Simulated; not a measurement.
With the unnamed program at the PBEsol level (PAW), SiMo$_{2}$N in the hexagonal phase (P6_3/mmc; Si on 2d, Mo on 4f, N on 2a) relaxes to a = 2.958 Å, c = 12.878 Å. N has 6 nearest neighbours from 2.13 Å (octahedral). Its formation energy from the elements is -0.26 eV/atom, with no fitted shifts.

Electronic character: metallic (no gap). The magnetic state found is non-magnetic (starting moments vanished).

The relaxed-ion elastic constants in GPa are C11 = 239, C12 = 248, C13 = 250, C33 = 379, C44 = 123. The highest mode at Γ lies at 541 cm⁻¹.

The start of the workflow was typed in or built on a structure type; neither database checked (COD, Materials Project) lists it. Its standing as an ambient phase is unchecked. Symmetry was held in the PBEsol relaxation. At this level the phase is mechanically unstable. The workflow began spin-polarised and lost its moments. As this level gives no gap, shear constants depend on the k-mesh and smearing (Fermi–Dirac, 0.1 eV here). As this level gives no gap, phonon frequencies hold no LO–TO term and depend on the k-mesh and smearing (Fermi–Dirac, 0.1 eV here). On the denser mesh and wider smearing of the elastic run this cell carries a stress of 1.1 GPa. The references are the lowest solids computed at this level, not always the standard phases (solids in place of the gases). Scalar-relativistic: spin–orbit coupling is off unless named, which matters more the heavier the elements.

Potentials: the later of the program's two PAW sets.
